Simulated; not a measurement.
Cu3N (ReO3 type, space group Pm-3m)

Space group Pm-3m (No. 221); a = b = c = 3.7872 Å, α = β = γ = 90.00°

| atom | site | symmetry | x | y | z |
|---|---|---|---|---|---|
| N | 1a | m-3m | 0.0000 | 0.0000 | 0.0000 |
| Cu | 3d | 4/mm.m | 0.0000 | 0.0000 | 0.5000 |

The volume is varied about the relaxed value V₀ at fixed cell shape. Symmetry pins the atoms to their sites.

Computed with r2SCAN (plane waves to 500 eV, PAW, scalar-relativistic). k mesh 9×9×9 (Γ-centred), Fermi-Dirac smearing 0.05 eV. The energy includes the smearing's −TS. Cu3N is run without spin polarisation. Cu3N was relaxed with its symmetry unable to fall. ΔE is measured from the relaxed starting cell.

Task: Predict the ΔE (meV/atom) at V/V₀ = 0.900, 0.960, 0.980, 1.020, 1.040, 1.080.

Result: 
```csv
V/V₀,ΔE (meV/atom)
0.900,66.6
0.960,9.4
0.980,2.3
1.020,2.1
1.040,8.1
1.080,30.2
```

(A scan under strain: stresses follow from slopes of the energy per volume, elastic moduli from its curvatures.)
